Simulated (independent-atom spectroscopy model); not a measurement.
LaAl₂BRu₂: ion backscattering

Material: LaAl₂BRu₂, density 6.714 g/cm³ (from a cell in the Crystallography Open Database). Simulated ion backscattering from a thin film (Rutherford cross sections with L'Ecuyer screening, mean atomic weights, no energy loss or resonances); ideal resolution, and atoms about as light as the ion give no peak.

Conditions: 2 MeV ⁴He ions, scattering angle 120°.

```csv
energy (keV),assignment,relative intensity,kinematic factor,cross section (b/sr)
619,B,0.55,0.3093,0.0486
1277,Al,8.6,0.6384,0.379
1776,Ru,100.0,0.8879,4.42
1834,La,83.7,0.9172,7.40
```

Q: How do the shares of the listed intensity compare with the atomic fractions?

A: Ru: 51.9 % of the intensity, 33.3 % of the atoms; La: 43.4 % of the intensity, 16.7 % of the atoms; Al: 4.4 % of the intensity, 33.3 % of the atoms; B: 0.3 % of the intensity, 16.7 % of the atoms. The Rutherford cross section grows roughly as Z².
